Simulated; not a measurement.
K3IO:
```cif
data_IK3O
_chemical_formula_sum 'K3 I1 O1'
_space_group_name_H-M_alt 'P 1'
_space_group_IT_number 1
_cell_length_a 5.13367
_cell_length_b 5.13367
_cell_length_c 5.13367
_cell_angle_alpha 90.000
_cell_angle_beta 90.000
_cell_angle_gamma 90.000
loop_
_space_group_symop_operation_xyz
  'x, y, z'
loop_
_atom_site_label
_atom_site_type_symbol
_atom_site_fract_x
_atom_site_fract_y
_atom_site_fract_z
_atom_site_occupancy
K1 K 0.50000 0.00000 0.00000 1
K2 K 0.00000 0.50000 0.00000 1
K3 K 0.00000 0.00000 0.50000 1
I1 I 0.50000 0.50000 0.50000 1
O1 O 0.00000 0.00000 0.00000 1
```

Relaxed with LDA.

Question: Give the optical modes at the zone centre with their infrared and Raman activity from DFPT, plane-wave PAW LDA.

Answer: Transverse frequencies, without the LO–TO term; a row sums one degenerate level.

| ω (cm⁻¹) | degeneracy | IR ((D/Å)²/amu) | Raman (Å⁴/amu) | activity | symmetry |
|---|---|---|---|---|---|
| 75 | 3 | 1.32 | 0 | IR | T1u |
| 77 | 3 | 0.00 | 0 | silent | T2u |
| 133 | 3 | 7.56 | 0 | IR | T1u |
| 241 | 3 | 22.37 | 0 | IR | T1u |

Question: How high does the top mode go among those that the LO–TO term moves?

Answer: 316 cm⁻¹ for q along x.

Space group Pm-3m (anti-perovskite). The first step of the workflow began from a Materials Project structure, measured or hypothetical; the Crystallography Open Database files this formula in space group No. 221, but the cells were not matched. Its standing as an ambient phase is unchecked. Symmetry was held in the LDA relaxation; phonons on a q-mesh show no instability. Scalar-relativistic: spin–orbit coupling is off unless named, which matters more the heavier the elements.

Potentials: the later of the program's two PAW sets.
